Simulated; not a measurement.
BaZrS$_{3}$:
Space group Pnma (No. 62); a = 7.074 Å, b = 9.909 Å, c = 6.923 Å, α = β = γ = 90.00°

```
atom  site  symmetry       x       y       z
----  ----  --------  ------  ------  ------
Ba      4c       .m.  0.0543  0.7500  0.4877
Zr      4a        -1  0.0000  0.0000  0.0000
S       4c       .m.  0.0058  0.2500  0.0655
S       8d         1  0.2081  0.0344  0.7076
```

Relaxed at zero pressure with the unnamed program at the PBEsol level (PAW).

Problem. The volume is raised by 6 % and shape and atoms relax at that volume. What pressure results, and how do the axes share the change?

Solution. -3.9 GPa; a 2.1 %, b 1.7 %, c 2.1 %; the energy rises by 19 meV/atom.

Problem. The gap sampled on the k-mesh is 0.92 eV before. And after?

Solution. 1.00 eV.

Problem. Give the new structure.

Solution. 
Space group Pnma (No. 62); a = 7.2220 Å, b = 10.0800 Å, c = 7.0663 Å, α = 90.00°, β = 90.00°, γ = 90.00°

```
atom  site  symmetry       x       y       z
----  ----  --------  ------  ------  ------
Ba      4c       .m.  0.0531  0.7500  0.4875
Zr      4a        -1  0.0000  0.0000  0.0000
S       4c       .m.  0.0085  0.2500  0.0629
S       8d         1  0.2123  0.0334  0.7125
```

The phase is kept; no other phase was compared at this pressure.

Symmetry was held in the PBEsol relaxation. The run is not spin-polarised. Scalar-relativistic: spin–orbit coupling is off unless named, which matters more the heavier the elements.

Potentials: the later of the program's two PAW sets.
